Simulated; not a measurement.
VPO$_{4}$:
```
CELL_PARAMETERS angstrom
      3.90553     2.62763     0.00000
     -3.90553     2.62763     0.00000
      0.00000     0.00000     6.25671
ATOMIC_POSITIONS crystal
  V  0.50000 0.50000 0.50000
  V  0.50000 0.50000 0.00000
  P  0.14964 0.85036 0.75000
  P  0.85036 0.14964 0.25000
  O  0.27697 0.20859 0.75000
  O  0.72303 0.79141 0.25000
  O  0.20859 0.27697 0.25000
  O  0.79141 0.72303 0.75000
  O  0.25657 0.74343 0.54713
  O  0.74343 0.25657 0.45287
  O  0.74343 0.25657 0.04713
  O  0.25657 0.74343 0.95287
```
The run is spin-polarised; directions of the spins, atom by atom: ↑ ↓ 0 0 0 0 0 0 0 0 0 0.

Relaxed with r²SCAN. Special points in fractions of this cell's reciprocal vectors: Γ (0.000, 0.000, 0.000); C (0.363, 0.363, 0.000); C2 (-0.363, 0.637, 0.000); Y2 (-0.500, 0.500, 0.000); M2 (-0.500, 0.500, 0.500); D (-0.363, 0.637, 0.500); D2 (0.363, 0.363, 0.500); A (0.000, 0.000, 0.500); L2 (0.000, 0.500, 0.500); V2 (0.000, 0.500, 0.000).

### Question
List the band energies nearest the valence-band maximum at these points for the unnamed program at the r²SCAN level (PAW).

### Answer
In eV from the valence-band maximum; about four levels below and three above (degenerate sets whole), none deeper than 8.9 eV; points with the same levels are listed once.

```
k                             below           above
----  -----------------------------  --------------
Γ ↑         -2.13 -2.06 -0.79 -0.03  1.08 2.40 2.88
C ↑         -2.76 -2.53 -0.72 -0.14  1.05 2.32 3.00
Y2 ↑        -2.51 -2.44 -0.84 -0.25  1.01 2.34 2.77
M2 ↑        -2.51 -2.47 -0.66 -0.30  1.12 2.31 2.88
D ↑         -2.71 -2.70 -0.53 -0.20  1.07 2.31 2.82
A ↑          -2.08 -2.03 -0.68 0.00  1.07 2.39 2.98
L2 ↑  -2.91 -2.91 -2.77 -0.43 -0.05  1.06 2.32 2.73
V2 ↑        -2.59 -2.53 -0.61 -0.04  1.06 2.31 2.82
```

Space group Cmcm. The workflow started from a Materials Project entry (that database holds measured and hypothetical structures alike); the Crystallography Open Database files this formula in space group No. 63, but the cells were not matched. Whether it is the stable phase at ambient conditions was not checked. The cell was relaxed with r²SCAN under the symmetry of its start, as lowered by the spin order; its stability against distortions is not shown here. Magnetic state: antiferromagnetic, chosen from 2 collinear starts compared on coarse meshes (ties went to the first, and starts can fall back to one state), not a proven ground state. Other orbital occupations within this spin state were not tried. No Hubbard U is applied. Point labels and valley counts follow the cell and symmetry of the run, lower than the named group.

Potentials: the later of the program's two PAW sets.
